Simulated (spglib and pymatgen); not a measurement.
# NaMgF$_{3}$ structure problem

Input:

```
CELL_PARAMETERS angstrom
      3.95084     0.00000     0.00000
      0.00000     3.95084     0.00000
      0.00000     0.00000     3.95084
ATOMIC_POSITIONS crystal
  Na 0.00000 0.00000 0.00000
  Mg 0.50000 0.50000 0.50000
  F  0.50000 0.50000 0.00000
  F  0.00000 0.50000 0.50000
  F  0.50000 0.00000 0.50000
```

Task: Reduce this cell to its standard setting and name the space group.

Result: Cubic, point group m-3m, Pearson symbol cP5, cubic perovskite structure; the primitive cell holds 5 atoms. Sites, in one of the equivalent choices of origin:

Space group Pm-3m (No. 221); a = b = c = 3.9508 Å, α = β = γ = 90.00°

| atom | site | symmetry | x | y | z |
|---|---|---|---|---|---|
| Na | 1a | m-3m | 0.0000 | 0.0000 | 0.0000 |
| Mg | 1b | m-3m | 0.5000 | 0.5000 | 0.5000 |
| F | 3c | 4/mm.m | 0.0000 | 0.5000 | 0.5000 |

Structure: Materials Project mp-560399, relaxed with DFT. Analysis: spglib and pymatgen, 0.01 Å.
